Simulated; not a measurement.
Q: ZnS in space group R3m (No. 160; Pearson symbol hR6) is relaxed with plane-wave PAW r²SCAN. What lattice parameters of the conventional cell result?

A: a = 3.807 Å, c = 28.070 Å.

Q: Give the free coordinates with the occupied sites.

A: In one choice of origin and axes:

```csv
atom,site,symmetry,x,y,z
Zn,3a,3m,0.0000,0.0000,0.0000
Zn,3a,3m,0.0000,0.0000,0.7777
Zn,3a,3m,0.0000,0.0000,0.5554
S,3a,3m,0.0000,0.0000,0.9167
S,3a,3m,0.0000,0.0000,0.4722
S,3a,3m,0.0000,0.0000,0.6946
```

Q: Is it a metal or does it have a gap at this level?

A: A gap of 2.75 eV, direct.

The workflow started from a Materials Project entry (that database holds measured and hypothetical structures alike); the Crystallography Open Database files this formula in space group No. 160, but the cells were not matched. It is not the phase usual at ambient conditions (space group No. 186, 216). The r²SCAN relaxation kept the symmetry of its start; whether a distortion lowers the energy is not shown.

Potentials: the later of the program's two PAW sets.
